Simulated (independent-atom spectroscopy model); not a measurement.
Angle-resolved photoemission from 5.6 nm ZrN on Si

Calculated: angle-resolved photoelectron peak ratio of a uniform film on a substrate, with effective attenuation lengths from TPP-2M inelastic mean free paths (nominal band gaps) corrected for elastic scattering by the single-scattering albedo, Dirac-Hartree-Slater cross sections, magic-angle geometry in the dipole approximation. Angles are from the surface normal. Film ZrN (6.66 g/cm³) on Si (2.33 g/cm³), photon energy 1253.6 eV, peaks Zr 3p3/2 (film) and Si 2s (substrate).

Attenuation lengths: 1.40 nm for the film peak in the film, 1.63 nm for the substrate peak in the film and 2.33 nm in the substrate.

The ratio is R = R∞·[1 − exp(−d/(L_f cos θ))]/exp(−d/(L_s cos θ)), with L_f and L_s the first two lengths and R∞ = 2.359 the ratio of the bulk signals, which holds the third.

| emission angle (°) | film/substrate ratio |
| --- | --- |
| 0 | 72.4 |
| 10 | 76.4 |
| 20 | 90.6 |
| 30 | 124 |
| 40 | 210 |
